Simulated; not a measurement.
**Question.** TiPt (CsCl type, Pm-3m) is relaxed with DFT-PBE with PAW potentials. What lattice parameters of the conventional cell result?

**Answer.** a = 3.180 Å.

The workflow started from an entry of the Crystallography Open Database (COD). Its standing as an ambient phase is unchecked. Symmetry was held in the PBE relaxation; its stability against distortions is not shown here. The run is not spin-polarised. Scalar-relativistic: spin–orbit coupling is off unless named, which matters more the heavier the elements.

Potentials: the later of the program's two PAW sets.
